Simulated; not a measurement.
**Energy ranking of Mn4B structures**

All numbers below come from DFT PBE, scalar-relativistic, plane waves, PAW. All cells share a 420 eV cutoff and Γ-centred k meshes spaced at most about 0.3 Å⁻¹ (about 0.25 or finer for metals, 2π included). Spin is collinear in cells that carry moments; the others ran without spin or lost their moments.

The zero of energy is the elements' standard structures at the same level; no fitted shifts are applied.

All energies are static (0 K, no zero-point motion). The comparison covers the computed candidates alone. Another magnetic order may lie lower.

Invented guesses were relaxed alike, and ends that match in structure, energy and magnetic state were merged. ΔE counts from the first row. Coordination counts Mn atoms around B (those within 1.25 times the shortest such distance or 1.15 times the sum of covalent radii). The ends were matched against large subsets of the Crystallography Open Database and the Materials Project, so a missing match doesn't prove that a structure is unreported.

```json
{"#": "1", "reached from": "random cell", "type and space group": "Pm-3m (No. 221)", "atoms": "5", "Å³/atom": "11.5", "coordination": "B 6", "ΔE (meV/atom)": "0", "gap on mesh (eV)": "0.00", "moments": "opposed, unequal moments (Mn +1.5, Mn -3.5, B -0.1 μB)", "in databases": "no match"}
{"#": "2", "reached from": "random cell", "type and space group": "I4/mmm (No. 139)", "atoms": "5", "Å³/atom": "11.8", "coordination": "B 12", "ΔE (meV/atom)": "697", "gap on mesh (eV)": "0.00", "moments": "none", "in databases": "no match"}
{"#": "3", "reached from": "random cell", "type and space group": "P6/mmm (No. 191)", "atoms": "5", "Å³/atom": "15.0", "coordination": "B 2", "ΔE (meV/atom)": "1178", "gap on mesh (eV)": "0.00", "moments": "none", "in databases": "no match"}
```

The lowest: Space group Pm-3m (No. 221), cubic, a = 3.854 Å. Mn on a site of symmetry 4/mmm has 2 B at 1.93 Å and 12 Mn at 2.73 Å; around Mn on a site of symmetry m-3m lie 12 Mn at 2.73 Å; B is surrounded by 6 Mn at 1.93 Å. Its energy over the elements is +0.10 eV/atom. A positive value: parting into the elements would lower its energy. An observed structure of this formula, if there is one, may be missing.

```cif
data_structure
_symmetry_space_group_name_H-M 'Pm-3m'
_symmetry_Int_Tables_number 221
_cell_length_a 3.8544
_cell_length_b 3.8544
_cell_length_c 3.8544
_cell_angle_alpha 90.000
_cell_angle_beta 90.000
_cell_angle_gamma 90.000
_cell_volume 57.26
loop_
_atom_site_label
_atom_site_type_symbol
_atom_site_symmetry_multiplicity
_atom_site_Wyckoff_symbol
_atom_site_fract_x
_atom_site_fract_y
_atom_site_fract_z
_atom_site_occupancy
Mn1 Mn 3 d 0.50000 0.00000 0.00000 1
Mn2 Mn 1 b 0.50000 0.50000 0.50000 1
B1 B 1 a 0.00000 0.00000 0.00000 1
```

The second: Space group I4/mmm (No. 139), tetragonal, a = 5.439 Å, c = 3.993 Å. Mn has 4 Mn at 2.12–2.17 Å, 1 B at 2.35 Å, 2 B at 2.50 Å and 1 Mn at 3.00 Å; B is surrounded by 4 Mn at 2.35 Å and 8 Mn at 2.50 Å. Counting Mn atoms around B, the first has B 6 and the second has B 12. Cells relaxed within their symmetry can be saddle points.

```
CELL_PARAMETERS angstrom
-2.71943 2.71943 1.99649
2.71943 -2.71943 1.99649
2.71943 2.71943 -1.99649
ATOMIC_POSITIONS crystal
Mn 0.30527 0.30527 0.61054
Mn 0.69473 0.69473 0.38946
Mn 0.30527 0.69473 0.00000
Mn 0.69473 0.30527 0.00000
B 0.00000 0.00000 0.00000
```

Some types were kept out of the candidates beforehand, so the set may lack a known form.
